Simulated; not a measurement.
SnS in space group Pnma (No. 62; S on 4c, Sn on 4c) under volume change, the unnamed program at the LDA level (PAW), shape and atoms relaxed at each volume.

| V (Å³/atom) | E − E(relaxed) (meV/atom) | P (GPa) | gap on the k-mesh (eV) |
|---|---|---|---|
| 20.687 | 31.5 | 5.49 | 0.00 |
| 21.369 | 13.0 | 3.27 | 0.14 |
| 22.051 | 3.0 | 1.46 | 0.34 |
| 22.733 | 0.0 | -0.01 | 0.54 |
| 23.415 | 2.6 | -1.16 | 0.71 |
| 24.097 | 9.5 | -2.04 | 0.86 |
| 24.779 | 19.7 | -2.71 | 0.99 |

What does a third-order Birch–Murnaghan fit give for V₀, B₀ and B′?

V₀ = 22.74 Å³/atom, B₀ = 42.5 GPa, B′ = 6.8.

Symmetry was held in the LDA relaxation; of distortions, only those at the zone centre were tested. A crystal of weakly bound layers computed without a dispersion correction: the cell and the soft elastic constants depend strongly on that. Scalar-relativistic: spin–orbit coupling is off unless named, which matters more the heavier the elements.

Potentials: the later of the program's two PAW sets.
